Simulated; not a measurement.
Given:

GaN:
```yaml
crystal:
  lattice:
    - [0.00000, 2.10995, 2.10995]
    - [2.10995, 0.00000, 2.10995]
    - [2.10995, 2.10995, 0.00000]
  atoms:
    - { symbol: Ga, position: [0.00000, 0.00000, 0.00000] }
    - { symbol: N, position: [0.50000, 0.50000, 0.50000] }
```

This is the PBEsol-relaxed structure.

### Question
All from PBEsol in a plane-wave PAW code, unless another level is named. Predict the Born charges (a third of the trace).

### Answer
Ga +3.57, N -3.57 e.

### Question
Give the electronic dielectric constant ε∞ (DFPT).

### Answer
8.21.

Space group Fm-3m (rock salt). This is a known high-pressure phase of the composition, computed here at zero pressure and temperature. The PBEsol relaxation kept the symmetry of its start; whether a distortion lowers the energy is not shown. Spin–orbit coupling is left out wherever it is not named.

Potentials: the earlier of the program's two PAW sets. The files were generated under PBE; for other functionals the program regenerates the frozen cores, and for LDA and PBEsol the local potential too.
